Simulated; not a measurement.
In r²SCAN (plane waves, PAW), BaTiO3 in the trigonal phase (R3m; Ba on 3a, Ti on 3a, O on 9b) relaxes to a = 5.681 Å, c = 6.994 Å. Ba has 12 nearest neighbours from 2.78 Å (cuboctahedral). Its formation energy from the elements is -3.38 eV/atom, with no fitted shifts.

It is gapped at this level: 2.87 eV (indirect). HSE06 on the same cell gives 3.96 eV. Gap from r²SCAN with spin–orbit coupling: 2.86 eV. The electron mass is 0.92, 1.4, 5.1 mₑ (principal values). The hole mass is 1.3, 1.3, 2.3 mₑ (principal values).

An equation-of-state fit gives a bulk modulus of 116 GPa. The relaxed-ion elastic constants in GPa are C11 = 260, C12 = 72.6, C13 = 33.1, C14 = -45.6, C33 = 241, C44 = 40.5. The elastic constants imply a Debye temperature near 424 K. Perturbation theory gives ε∞ = 5.42 (xx = yy), 4.92 (zz). Letting the ions move raises it to ε0 = 46.8 (xx = yy), 24.0 (zz). Born charges are Ba +2.77, Ti +5.96, O -2.91 e. Without the LO–TO term the highest mode at Γ lies at 540 cm^-1. Bader charges are Ba +1.58, Ti +2.29, O -1.29 e.

This is a known low-temperature phase of the composition, computed here at zero pressure and temperature. Symmetry was held in the r²SCAN relaxation; of distortions, only those at the zone centre were tested. The run is not spin-polarised. The references are the lowest solids computed at this level, not always the standard phases (solids in place of the gases). Spin–orbit coupling is left out wherever it is not named.

Potentials: the earlier of the program's two PAW sets. The files were generated under PBE; for other functionals the program regenerates the frozen cores, and for LDA and PBEsol the local potential too.
